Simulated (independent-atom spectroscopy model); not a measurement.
# Rb₂CuH₄Cl₄O₂: X-ray fluorescence

Material: Rb₂CuH₄Cl₄O₂, density 2.789 g/cm³ (from a DFT-relaxed cell). Calculated with the Sherman equation for a thick sample under monochromatic light: primary fluorescence only, ideal detector. Only a fixed set of main lines is modelled (Kα, Kβ; from Sc Lℓ, Lη, Lα, Lβ1-4,6,15, Lγ1-3; from Gd Mα and Mβ, which are rough), and Siegbahn partners within 80 eV are merged at their weighted mean. Lines under 1 keV or 0.3 % are left out.

Input settings:

```yaml
task: "xrf"
elements: ["Rb", "Cu", "H", "Cl", "O"]
counts: [2, 1, 4, 4, 2]
density: 2.789   # g/cm^3
photon_energy: 12.0   # keV
incidence_angle: 30   # deg
take_off_angle: 60   # deg
```

Conditions: 12 keV photons, incidence 30°, take-off 60° from the surface.

| energy (keV) | assignment | relative intensity | depth (μm) |
| --- | --- | --- | --- |
| 1.694 | Rb Lα1,2 | 0.30 | 2.4 |
| 2.622 | Cl Kα1,2 | 1.9 | 2.7 |
| 8.041 | Cu Kα1,2 | 100.0 | 18 |
| 8.905 | Cu Kβ1,3 | 15.3 | 21 |

The depth is the 1/e sampling depth of each line in this geometry.

No peak is listed for H, O: its lines are not excited, lie outside the range or fall under the cut.
